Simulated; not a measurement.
Problem. LiIn in space group Fd-3m (No. 227; Li on 8a, In on 8b) is relaxed with the unnamed program at the PBE level (PAW). What lattice parameters of the conventional cell result?

Solution. a = 6.903 Å.

The first step of the workflow began from a Materials Project structure, measured or hypothetical; the Crystallography Open Database files this formula in space group No. 227, but the cells were not matched. Whether it is the stable phase at ambient conditions was not checked. The cell was relaxed with PBE under the symmetry of its start; its stability against distortions is not shown here.

Potentials: the later of the program's two PAW sets.
